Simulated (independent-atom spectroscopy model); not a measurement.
Ba₂LaCu₃O₇: X-ray fluorescence

Material: Ba₂LaCu₃O₇, density 6.421 g/cm³ (from a DFT-relaxed cell). Simulated primary fluorescence of a thick homogeneous sample (Sherman equation, xraylib cascade cross sections); no secondary enhancement or detector response. Only a fixed set of main lines is modelled (Kα, Kβ; from Sc Lℓ, Lη, Lα, Lβ1-4,6,15, Lγ1-3; from Gd Mα and Mβ, which are rough), and Siegbahn partners within 80 eV are merged at their weighted mean. Lines under 1 keV or 0.3 % are left out.

Input settings:

```yaml
task: "xrf"
elements: ["Ba", "La", "Cu", "O"]
counts: [2, 1, 3, 7]
density: 6.421   # g/cm^3
photon_energy: 15.0   # keV
incidence_angle: 60   # deg
take_off_angle: 40   # deg
```

Conditions: 15 keV photons, incidence 60°, take-off 40° from the surface.

```csv
energy (keV),assignment,relative intensity,depth (μm)
4.465,"Ba Lα1,2",9.8,3.2
4.649,"La Lα1,2",6.1,3.5
4.827,Ba Lβ1,6.7,3.8
4.897,"Ba Lβ3,4",3.6,3.9
5.042,La Lβ1,4.2,4.2
5.062,La Lβ4,0.84,4.2
5.143,La Lβ3,1.3,4.4
5.157,"Ba Lβ2,15",2.1,4.4
5.384,"La Lβ2,15",0.81,2.8
5.531,Ba Lγ1,0.71,2.5
5.792,La Lγ1,0.39,2.3
5.804,"Ba Lγ2,3",0.50,2.3
8.041,"Cu Kα1,2",100.0,4.0
8.905,"Cu Kβ1,3",16.6,4.9
```

The depth is the 1/e sampling depth of each line in this geometry.

Question: How do the shares of the listed intensity compare with the atomic fractions?

Answer: Cu: 75.8 % of the intensity, 23.1 % of the atoms; Ba: 15.2 % of the intensity, 15.4 % of the atoms; La: 9.0 % of the intensity, 7.7 % of the atoms. Excitation, fluorescence yield and absorption in the matrix differ from line to line. No peak is listed for O (not excited, outside the range or under the cut).
